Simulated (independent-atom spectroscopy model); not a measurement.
YTl: microprobe k-ratios

Material: YTl, density 9.228 g/cm³ (from a cell in the Crystallography Open Database). Simulated microprobe data: single-scattering Monte Carlo (8000 tracks, Dirac elastic cross sections, Joy-Luo stopping), k-ratios against notional pure-element standards, absorption on the way out, no fluorescence or Coster-Kronig feeding. H to Be give no line.

Beam 10 keV at normal incidence, take-off angle 40°.

```
 line  mass share (%)  k-ratio  k / mass fraction  escaping fraction  mean depth (nm)
 Y Lα            30.3    0.331               1.09               0.85              100
Tl Mα            69.7    0.607               0.87               0.81               99
```

Run: 0.30 s of CPU time on 1 thread of Intel(R) Xeon(R) Processor @ 2.60GHz (shared host), peak memory 0.87 GiB. The time includes the standards where they had not yet been cached.
